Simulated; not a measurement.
The end point of a relaxation of Be. Level of theory: r2SCAN (plane waves to 500 eV, PAW, scalar-relativistic).

```
CELL_PARAMETERS angstrom
      2.26369     0.00000     0.00000
     -1.13184     1.96041     0.00000
      0.00000     0.00000     3.56387
ATOMIC_POSITIONS crystal
  Be 0.33333 0.66667 0.25000
  Be 0.66667 0.33333 0.75000
```

### Question
Find the space group and the Wyckoff positions (tolerance 0.01 Å).

### Answer
Space group P6₃/mmc (No. 194); a = 2.2637 Å, b = 2.2637 Å, c = 3.5639 Å, α = 90.00°, β = 90.00°, γ = 120.00°

```csv
atom,site,symmetry,x,y,z
Be,2c,-6m2,0.3333,0.6667,0.2500
```

This is the hcp (Mg type).

### Question
Give the shortest distances between elements (the closest pairs, up to four, under 3.6 Å).

### Answer
Be–Be 2.21 Å.

| Property | Result |
|---|---|
| Volume per atom | 7.91 Å³ |
| Density | 1.89 g/cm³ |
| Band gap | zero (metallic) |
| Density of states at the Fermi level | about 0.037 states/eV/atom (0.05 eV Fermi–Dirac broadening, 23×23×13 k-mesh) |

No spin polarisation in the result.

The disturbed start had only inversion symmetry (P-1).

It was reached from a disturbed copy of a Im-3m (No. 229) cell (bcc (W type)), against which it lies -0.10 eV/atom.
